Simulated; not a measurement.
In the unnamed program at the r²SCAN+D4 level (PAW), Te2Mo in the hexagonal phase (P-6m2; Te on 2h, Mo on 1a) relaxes to a = 3.542 Å, c = 7.909 Å. Te has 3 nearest neighbours from 2.72 Å (trigonal pyramidal); Mo has 6 nearest neighbours from 2.72 Å (trigonal prismatic). Its formation energy from the elements is -27 kJ/mol-atom, with no fitted shifts.

The Kohn–Sham gap is 1.13 eV (smallest direct gap 1.15 eV). The valence maximum lies at H and the conduction minimum at K (2 equivalent valleys). Electrons at the band edge weigh 0.58, 0.58, 14 mₑ (principal values). The hole mass is 0.62, 0.62, 3.5 mₑ (principal values).

Bader charges are Te -0.34, Mo +0.68 e.

The first step of the workflow began from a Materials Project structure, measured or hypothetical; the Crystallography Open Database copy checked does not list it. It is not the phase usual at ambient conditions (space group No. 194). The r²SCAN+D4 relaxation kept the symmetry of its start; whether a distortion lowers the energy is not shown. No spin polarisation was allowed. The references are the lowest solids computed at this level, not always the standard phases. Spin–orbit coupling is left out wherever it is not named.

Potentials: the later of the program's two PAW sets.
